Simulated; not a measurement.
Mg$_{2}$SnO$_{4}$ (spinel, Fd-3m), PBEsol (plane waves, PAW): ε∞ = 3.91, cell volume 158.11 Å³. Infrared-active transverse modes:

```csv
ω_TO (cm⁻¹),oscillator strength S_xx (e²/amu)
181.2,0.1479
382.7,1.680
426.1,0.05607
604.8,1.060
```

Problem. Compute the static dielectric constant.

Solution. Each mode adds (4.921e7/V) S/ω²: 1.40, 3.57, 0.10, 0.90. So ε0 = 9.88.

A made-up cell: these elements were put on the sites of a structure type; the Crystallography Open Database copy checked does not list it. Its standing as an ambient phase is unchecked. The PBEsol relaxation kept the symmetry of its start; its stability against distortions is not shown here. Scalar-relativistic: spin–orbit coupling is off unless named, which matters more the heavier the elements.

Potentials: the earlier of the program's two PAW sets. The files were generated under PBE; for other functionals the program regenerates the frozen cores, and for LDA and PBEsol the local potential too.
